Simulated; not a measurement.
Phonons of AcAs, relaxed from a wurtzite start to space group P6_3/mmc (read at 0.02 Å)

Computed with an electronic-structure code (plane waves, PAW, 600 eV cutoff): PBEsol, scalar-relativistic, no spin polarisation, Gaussian smearing of 0.05 eV. The datasets are the program's generated set soft_2.

```
Ac As
1.0
     5.33609    0.00000    0.00000
    -2.66805    4.62119    0.00000
     0.00000    0.00000    6.31814
Ac As
2 2
Direct
  0.66667 0.33333 0.06259
  0.33333 0.66667 0.56259
  0.66667 0.33333 0.56261
  0.33333 0.66667 0.06261
```

The start was a prototype's sites filled with these elements, not a measured cell.

Force constants come from finite displacements in a 2×2×1 supercell (the unit cell's 8×8×6 k-mesh, folded to it); the long-range dipole term is not included. Masses typed (u): Ac 227.0. Points in reciprocal vectors of this cell: Γ = (0.000, 0.000, 0.000), M = (0.500, 0.000, 0.000), K = (0.333, 0.333, 0.000), A = (0.000, 0.000, 0.500), L = (0.500, 0.000, 0.500), H = (0.333, 0.333, 0.500).

The supercell isn't repeated along every axis, so wave vectors with a part along such an axis can't be had from it and are left out, and thermodynamic sums miss that dispersion.

Is the structure dynamically stable along this path, and where does the spectrum end?

Yes: no branch is imaginary beyond numerical noise. The highest frequency is 157 cm⁻¹, at M. Points that don't fit the supercell are interpolated. The crystal has a gap, so without the dipole term Γ lacks its LO–TO splitting and the top of the spectrum may be off. The lowest branch at M is only 12 cm⁻¹, so the structure is close to an instability there.

Frequencies at the named points (cm⁻¹, imaginary ones negative):
```
point                                   ω (cm⁻¹)
    Γ     0 0 0 59 59 83 101 134 145 145 146 146
    M  12 49 67 68 86 99 132 134 134 142 150 157
    K  39 59 59 86 90 90 134 134 139 139 150 152
```

What does the harmonic approximation give for the vibrational free energy, entropy and heat capacity?

Zero-point energy 18.9 meV/atom.
| T (K) | F_vib (meV/atom) | S (J/K per mole of atoms) | C_V (J/K per mole of atoms) |
| --- | --- | --- | --- |
| 100 | 9.7 | 20.5 | 20.6 |
| 200 | -20.3 | 36.0 | 23.7 |
| 300 | -63.0 | 45.8 | 24.4 |
| 400 | -114.3 | 52.8 | 24.6 |
| 500 | -172.0 | 58.3 | 24.7 |
| 600 | -234.9 | 62.9 | 24.8 |
| 700 | -302.1 | 66.7 | 24.8 |
| 800 | -373.0 | 70.0 | 24.9 |
| 900 | -447.1 | 72.9 | 24.9 |
| 1000 | -524.0 | 75.6 | 24.9 |

The highest mode, 157 cm⁻¹, is worth 230 K. At 300 K the heat capacity has reached 98 % of the classical limit 3R = 24.9 J/K per mole of atoms, since all modes lie under k_BT.

It ran for 16 min on 4 threads of Arm Neoverse V1 (shared host), peak memory 7.2 GiB.

These numbers lack spin–orbit coupling.
